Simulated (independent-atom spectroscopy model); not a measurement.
## KNbF₆: microprobe k-ratios

Material: KNbF₆, density 3.03 g/cm³ (from a cell in the Crystallography Open Database). k-ratios are calculated against notional pure-element standards by Monte Carlo with 8000 tracks; absorption is included, secondary fluorescence is not, and H to Be give no line. Absorption of lines under 1 keV comes from tables that are poor there, so their k-ratios are uncertain by tens of per cent; lines near an edge of the matrix are ill-defined too.

Beam 20 keV at normal incidence, take-off angle 40°.

```
 line  mass share (%)  k-ratio  k / mass fraction  escaping fraction  mean depth (nm)
 K Kα            15.9    0.131               0.82               0.76              920
Nb Lα            37.8    0.333               0.88               0.74              960
 F Kα            46.3    0.137               0.30               0.17             1000
```

Run: 0.89 s of CPU time on 1 thread of Intel(R) Xeon(R) Processor @ 2.60GHz (shared host), peak memory 0.87 GiB. The time includes the standards where they had not yet been cached.
